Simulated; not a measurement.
Input:

Zr₂N₂O:
Space group C2/m (No. 12); a = 13.5576 Å, b = 3.2794 Å, c = 8.1923 Å, α = γ = 90.00°, β = 100.31°

| atom | site | symmetry | x | y | z |
|---|---|---|---|---|---|
| Zr | 4i | m | 0.0314 | 0.0000 | 0.8076 |
| Zr | 4i | m | 0.3703 | 0.0000 | 0.5256 |
| Zr | 4i | m | 0.1944 | 0.5000 | 0.1315 |
| N | 4i | m | 0.4656 | 0.0000 | 0.3439 |
| N | 4i | m | 0.3276 | 0.5000 | 0.0338 |
| N | 4i | m | 0.1267 | 0.0000 | 0.2872 |
| O | 4i | m | 0.2098 | 0.0000 | 0.6195 |
| O | 2b | 2/m | 0.0000 | 0.5000 | 0.0000 |
(The calculation used a cell of 15 atoms; values per cell refer to that cell.)

This is the PBEsol-relaxed structure.

**Question.** All from the unnamed program at the PBEsol level (PAW), unless another level is named. Predict the electron effective mass.

**Answer.** 0.86, 1.2, 1.5 mₑ (principal values).

**Question.** Give the smallest direct gap on the standard path.

**Answer.** 2.00 eV.

**Question.** Give the band gap.

**Answer.** 1.73 eV (indirect).

**Question.** What about the hole effective mass?

**Answer.** 0.51, 0.99, 1.3 mₑ (principal values).

**Question.** Predict the formation energy from the elements (no fitted shifts).

**Answer.** -2.17 eV/atom.

The first step of the workflow began from a Materials Project structure, measured or hypothetical; the Crystallography Open Database copy checked does not list it. Its standing as an ambient phase is unchecked. The cell was relaxed with PBEsol under the symmetry of its start; whether a distortion lowers the energy is not shown. The run is not spin-polarised. The references are the lowest solids computed at this level, not always the standard phases (solids in place of the gases). Scalar-relativistic: spin–orbit coupling is off unless named, which matters more the heavier the elements.

Potentials: the later of the program's two PAW sets.
